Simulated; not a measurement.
## GaSe, first-principles data

GaSe:
```
CELL_PARAMETERS angstrom
      3.71269     0.00000     0.00000
     -1.85635     3.21528     0.00000
      0.00000     0.00000    31.38151
ATOMIC_POSITIONS crystal
  Ga 0.33333 0.66667 0.21227
  Ga 0.66667 0.33333 0.71227
  Ga 0.00000 0.00000 0.53958
  Ga 0.00000 0.00000 0.03958
  Ga 0.33333 0.66667 0.28888
  Ga 0.66667 0.33333 0.78888
  Ga 0.00000 0.00000 0.96298
  Ga 0.00000 0.00000 0.46298
  Se 0.00000 0.00000 0.67528
  Se 0.00000 0.00000 0.17528
  Se 0.66667 0.33333 0.92596
  Se 0.33333 0.66667 0.42596
  Se 0.66667 0.33333 0.07662
  Se 0.33333 0.66667 0.57662
  Se 0.00000 0.00000 0.32592
  Se 0.00000 0.00000 0.82592
```

Space group P6_3mc (No. 186); conventional cell a = b = 3.713 Å, c = 31.382 Å, α = β = 90.00°, γ = 120.00°.

Method: plane-wave PAW LDA. The cell and atoms are relaxed at this level. Other levels are named where they apply.

**Cell and energy**

```yaml
volume_per_atom: 23.41 Å³
density: 5.27 g/cm³
Formation energy from the elements (no fitted shifts): -545 meV/atom
```

**Electronic structure**

```yaml
band_gap: 0.82 eV (direct)
valence_band_maximum: at Γ
conduction_band_minimum: at Γ
electron_effective_mass: 0.085, 0.11, 0.11 mₑ (principal values)
hole_effective_mass: 0.073, 1.4, 1.4 mₑ (principal values)
HSE06 gap on the LDA cell: 1.82 eV
Gap with spin–orbit coupling: 0.79 eV
```

The first step of the workflow began from a Materials Project structure, measured or hypothetical; the Crystallography Open Database files this formula in space group No. 186, but the cells were not matched. It is not the phase usual at ambient conditions (space group No. 194). The LDA relaxation kept the symmetry of its start; its stability against distortions is not shown here. A crystal of weakly bound layers computed without a dispersion correction: the cell and the soft elastic constants depend strongly on that. The references are the lowest solids computed at this level, not always the standard phases. Spin–orbit coupling is left out wherever it is not named.

Potentials: the later of the program's two PAW sets.
